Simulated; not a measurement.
W$_{2}$C:
```cif
data_CW2
_chemical_formula_sum 'C1 W2'
_space_group_name_H-M_alt 'P-3m1'
_space_group_IT_number 164
_space_group_name_Hall '-P 3 2"'
_cell_length_a 3.02002
_cell_length_b 3.02002
_cell_length_c 4.61361
_cell_angle_alpha 90.000
_cell_angle_beta 90.000
_cell_angle_gamma 120.000
loop_
_atom_site_label
_atom_site_type_symbol
_atom_site_symmetry_multiplicity
_atom_site_Wyckoff_symbol
_atom_site_fract_x
_atom_site_fract_y
_atom_site_fract_z
_atom_site_occupancy
C1 C 1 a 0.00000 0.00000 0.00000 1
W1 W 2 d 0.33333 0.66667 0.25414 1
```

Relaxed with LDA.

Problem. Decompose the optical modes at the zone centre into irreducible representations, and say which are infrared and Raman allowed.

Solution. Point group -3m: Γ_opt = A1g + A2u + Eg + Eu. Infrared: A2u, Eu. Raman: A1g, Eg.

Problem. Assign frequencies (DFPT, LDA in a plane-wave PAW code).

Solution. Eg 132, A1g 223, A2u 649, Eu 653 cm⁻¹.

Symmetry was held in the LDA relaxation; of distortions, only those at the zone centre were tested. The run is not spin-polarised. As this level gives no gap, phonon frequencies hold no LO–TO term and depend on the k-mesh and smearing (Fermi–Dirac, 0.1 eV here). Scalar-relativistic: spin–orbit coupling is off unless named, which matters more the heavier the elements.

Potentials: the later of the program's two PAW sets.
